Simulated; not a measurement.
Sheets of one type (P6/mmm), the unnamed program at the r²SCAN+D4 level (PAW); HSE06 gaps on those cells.

```csv
layer,a (Å)
AgRh2,4.515
AuPt2,4.533
Ag2Rh,4.673
Au2Pt,4.600
AgPt2,?
```

**Question.** Some entries are withheld; supply them.

**Answer.** 
- AgPt2, a (Å): 4.538

Spin orders computed, not proven ground states: AgRh2, P6/mmm layer ferromagnetic; Ag2Rh, P6/mmm layer ferromagnetic. All cells were relaxed under the symmetry of their starts (and spin orders); stability against distortions was not tested throughout. Rows with no word on spin ran without spin polarisation. Spin–orbit coupling is left out wherever it is not named. Constructed layers (a layer type filled with these elements): AgRh2, P6/mmm layer; AuPt2, P6/mmm layer; Ag2Rh, P6/mmm layer; Au2Pt, P6/mmm layer; AgPt2, P6/mmm layer.

Potentials: the later of the program's two PAW sets.
